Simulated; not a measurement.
Input:

VO2:
```
CELL_PARAMETERS angstrom
      4.74070     0.00000     0.00000
      0.00000     4.74070     0.00000
      0.00000     0.00000     4.74070
ATOMIC_POSITIONS crystal
  V  0.00000 0.50000 0.50000
  V  0.50000 0.50000 0.00000
  V  0.50000 0.00000 0.50000
  V  0.00000 0.00000 0.00000
  O  0.34539 0.15461 0.84539
  O  0.65461 0.84539 0.15461
  O  0.15461 0.84539 0.34539
  O  0.84539 0.15461 0.65461
  O  0.84539 0.34539 0.15461
  O  0.15461 0.65461 0.84539
  O  0.65461 0.65461 0.65461
  O  0.34539 0.34539 0.34539
```
The run is spin-polarised.

This is the PBEsol-relaxed structure.

Task: All from PBEsol (plane waves, PAW), unless another level is named. Estimate the magnetic order.

Result: ferromagnetic.

Space group Pa-3. The start of the workflow was typed in or built on a structure type; neither database checked (COD, Materials Project) lists it. COD files the formula under space group No. 10, 12, 14, 136, so this cell is another polymorph or a model. Whether it is the stable phase at ambient conditions was not checked. The cell was relaxed with PBEsol under the symmetry of its start; its stability against distortions is not shown here. Spin order of the final state: ferromagnetic, chosen from 2 collinear starts compared on coarse meshes (ties went to the first, and starts can fall back to one state), not a proven ground state. The volume moved by -25 % from the start of the relaxation. No Hubbard U is applied.

Potentials: the later of the program's two PAW sets.
